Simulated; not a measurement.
CdSe (wurtzite, space group No. 186) under volume change, DFT-r²SCAN with PAW potentials, shape and atoms relaxed at each volume.

```csv
V (Å³/atom),E − E(relaxed) (meV/atom),P (GPa),gap on the k-mesh (eV)
26.268,44.6,6.00,1.32
27.134,18.7,3.66,1.25
28.000,4.4,1.68,1.18
28.865,0.0,0.00,1.10
29.731,3.9,-1.42,1.03
30.597,15.0,-2.62,0.97
31.463,32.0,-3.64,0.90
```

Problem. What does a third-order Birch–Murnaghan fit give for V₀, B₀ and B′?

Solution. V₀ = 28.87 Å³/atom, B₀ = 51.4 GPa, B′ = 4.5.

Problem. How does the gap respond to pressure near equilibrium?

Solution. dE_g/d ln V ≈ -2.4 eV, so dE_g/dP = −(dE_g/d ln V)/B₀ ≈ 46 meV/GPa (for the gap sampled on this mesh).

Space group P6_3mc (wurtzite). The r²SCAN relaxation kept the symmetry of its start; of distortions, only those at the zone centre were tested. Spin–orbit coupling is left out wherever it is not named.

Potentials: the later of the program's two PAW sets.
